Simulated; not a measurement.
RaH3 in the BiF3-type structure

Computed with an electronic-structure code (plane waves, PAW, 600 eV cutoff): r²SCAN, scalar-relativistic, no spin polarisation, Γ-centred 10×10×10 mesh, 0.05 eV Gaussian smearing. The datasets are the program's generated set soft_2.

```yaml
crystal:
  lattice:
    - [0.00000, 3.19581, 3.19581]
    - [3.19581, 0.00000, 3.19581]
    - [3.19581, 3.19581, 0.00000]
  atoms:
    - { symbol: Ra, position: [0.00000, 0.00000, 0.00000] }
    - { symbol: H, position: [0.50000, 0.50000, 0.50000] }
    - { symbol: H, position: [0.25000, 0.25000, 0.25000] }
    - { symbol: H, position: [0.75000, 0.75000, 0.75000] }
```

This is a trial structure made by placing the elements on a prototype's sites, so it needn't be the stable form.

At this volume the pressure is -0.74 GPa; it isn't quite the equilibrium of this level of theory.

```yaml
Space_group: Fm-3m (No. 225)
Volume: 16.32 Å³/atom
Band_gap: zero (metallic)
Density_of_states_at_the_Fermi_level: 0.51 states/(eV·atom)
```

Task: What does r²SCAN give for the Bader charges?

Result: Ra 1.46; H -0.39, -0.54 e.

With 23 valence electrons in the calculation's cell and no magnetic order, the bands, two electrons each, can't all be full or empty: band theory demands a metal. A formal count (Ra²⁺, H⁻) falls 1 electron a formula unit short of closing the anions' shells, so the anion bands keep holes, which fits the metal found.

Scalar-relativistic only: spin–orbit splittings of the heavy atoms' levels are missing. Spin polarisation wasn't tried.

Run time: the r2SCAN single point behind this (4 atoms in its input) took 18 s of wall time on 4 threads (processor not recorded). The program was a development build.
